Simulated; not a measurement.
Free-standing sheet of GeCF₂ (a trial structure of the chair type), relaxed with PBE+D3(BJ):

```
CELL_PARAMETERS angstrom
3.32544 0.00000 0.00000
-1.66272 2.87992 0.00000
0.00000 0.00000 32.00000
ATOMIC_POSITIONS crystal
C 0.33333 0.66667 0.50840
Ge 0.66667 0.33333 0.48979
F 0.33333 0.66667 0.55260
F 0.66667 0.33333 0.43546
```

The first numbers come from DFT PBE+D3(BJ), scalar-relativistic, plane waves, PAW. Cutoff 420 eV; k points 9×9×1 on the computed 4-atom cell (Γ-centred); Gaussian smearing, width 0.02 eV; no spin polarisation. The sheet is isolated along c (Coulomb cut-off).

```json
{
 "Band gap on the sampled k points": "1.88 eV",
 "Least direct gap": "1.88 eV (the gap is direct)",
 "Ionisation potential from the Kohn-Sham band edge": "6.74 eV (top face), 8.27 eV (bottom face)",
 "Electron affinity from the Kohn-Sham band edge": "4.86 eV (top face), 6.39 eV (bottom face)"
}
```

Task: What does r2SCAN give at the same atoms (9×9×1 mesh, 500 eV)?

Result: Band gap on the sampled k points 2.18 eV; least direct gap 2.18 eV (the gap is direct); ionisation potential from the Kohn-Sham band edge 7.02 eV (top face), 8.56 eV (bottom face); electron affinity from the Kohn-Sham band edge 4.84 eV (top face), 6.38 eV (bottom face).

Wall times with 4 atoms in the input: r2SCAN single point, 31 s; PBE+D3(BJ) single point, 67 s. They ran on one thread (processor not recorded). This isn't a like-for-like benchmark. The program was a development build.
